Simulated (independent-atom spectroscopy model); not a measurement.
# Photon attenuation of BaZnSbF

Material: BaZnSbF, density 5.922 g/cm³ (from a cell in the Crystallography Open Database). Calculated by the mixture rule from the Elam, Ravel and Sieber tables (narrow beam).

Input settings:

```yaml
task: "attenuation"
elements: ["Ba", "Zn", "Sb", "F"]
counts: [1, 1, 1, 1]
density: 5.922   # g/cm^3
photon_energy: [8.048, 17.48, 20, 40, 45.5, 78.0, 200, 356, 595.0, 661.7]   # keV
```

```
hν (keV)  μ/ρ (cm²/g)  half-value layer (mm)  photo (%)  coherent (%)  incoherent (%)
   8.048        234.9                0.00498       98.7           1.3             0.0
   17.48        38.69                 0.0303       96.4           3.4             0.2
      20        26.93                 0.0435       95.5           4.2             0.3
      40        18.05                 0.0649       97.1           2.3             0.6
    45.5        12.88                 0.0909       96.5           2.6             0.9
      78        3.078                  0.380       91.7           4.6             3.8
     200       0.3189                   3.67       60.6           8.2            31.2
     356       0.1309                   8.94       29.8           6.7            63.6
     595      0.08191                   14.3       12.9           3.9            83.2
   661.7      0.07592                   15.4       10.8           3.5            85.7
```
